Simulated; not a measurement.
CdAu3 (Cu3Au type)

```
CdAu3
1.0
    4.11969     0.00000     0.00000
    0.00000     4.11969     0.00000
    0.00000     0.00000     4.11969
Cd Au
1 3
Direct
  0.00000   0.00000   0.00000
  0.00000   0.50000   0.50000
  0.50000   0.00000   0.50000
  0.50000   0.50000   0.00000
```

The slice is a {100} plane (indices of the conventional cell) through the point (0.000, 0.000, 0.000) (fractional), spanned by u = [100] and v = [010] in vectors of this cell: u (4.12 Å) and v (4.12 Å, at 90° to u). It covers one period; positions are fractions (u, v).

Calculation: PBEsol (plane waves to 420 eV, PAW, scalar-relativistic). k mesh 11×11×11. Near the nuclei the fields are pseudised (PAW); where an atom keeps semicore shells as valence, they peak there. CdAu3 was relaxed with its symmetry unable to fall. Spin-orbit coupling is left out, though Au is heavy. The relaxation of CdAu3 began in P4/mmm and ended in this group. This structure of CdAu3 comes from the Materials Project and wasn't matched to a measured cell, so whether it has been observed is unchecked.

What is the ELF at the density minimum of the shortest Cd–Au line in this plane (2.91 Å)?

0.2.

What is the valence density on the shortest Cd–Au line in this plane (2.91 Å), at its minimum between the atoms?

0.23 e/Å³.

Sketch the electrostatic potential energy of an electron, from the cell's mean on this plane as a map.


```
|xxxxxxx025789999987520xxxxxx|
|xxxxxxx035789999987530xxxxxx|
|xxxxxxx046788999887640xxxxxx|
|xxxxxx02467788888776420xxxxx|
|xxxxx0035666666666665300xxxx|
|xxxx003455543222345554300xxx|
|0000234543200000002345432000|
|22344554300xxxxxxx0034554432|
|5556665300xxxxxxxxx003566655|
|777776520xxxxxxxxxxx02567777|
|88887640xxxxxxxxxxxxx0467888|
|99988630xxxxxxxxxxxxx0368899|
|99998620xxxxxxxxxxxxx0268999|
|99998620xxxxxxxxxxxxx0268999|
|99998620xxxxxxxxxxxxx0268999|
|99988630xxxxxxxxxxxxx0368899|
|88887640xxxxxxxxxxxxx0467888|
|777776520xxxxxxxxxxx02567777|
|5556665300xxxxxxxxx003566655|
|22344554300xxxxxxx0034554432|
|0000234543200000002345432000|
|xxxx003455543222345554300xxx|
|xxxxx0035666666666665300xxxx|
|xxxxxx02467788888776420xxxxx|
|xxxxxxx046788999887640xxxxxx|
|xxxxxxx035789999987530xxxxxx|
|xxxxxxx025789999987520xxxxxx|
|xxxxxxx025789999987520xxxxxx|
```
Scale: ten equal steps from 3.00 (start of '0') to 11.15 (end of '9'), in the order '0123456789'. Values: electrostatic potential energy of an electron, from the cell's mean, in eV. The map has 28 points along u (one character each, u = 0 at the left) and 28 along v (v = 0 in the bottom row). Points within 1 Å of a nucleus are blanked (x), as the pseudised field means little there. Values under 3 eV are set to 3. The zero, the cell's mean, hangs on the PAW cores.
